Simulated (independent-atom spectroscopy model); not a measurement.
Calculated for a thin film: kinematic factor at the mean atomic weight, Rutherford cross section in the laboratory frame with L'Ecuyer screening, area = atoms × cross section. Energy loss, isotope splitting and nuclear resonances are left out, resolution is ideal, and atoms about as light as the ion give no peak. Conditions: 2 MeV ⁴He ions, scattering angle 170°.

**Question.** Which composition gives this spectrum?

```csv
energy (keV),relative intensity
1344,18.7
1848,100.0
```

In this model the signal per atom, relative to the largest, is 0.0622 for the peak at 1344, 1.00 for the peak at 1848.

A. Ca₃Hg
B. CaHg
C. Ca₅Hg₃
D. CaHg₂

**Answer.** A. Assignments: 1344 Ca, 1848 Hg. Intensity over signal per atom gives Ca 18.7/0.0622 ≈ 300, Hg 100.0/1.00 ≈ 100, in the ratio 3 : 1.
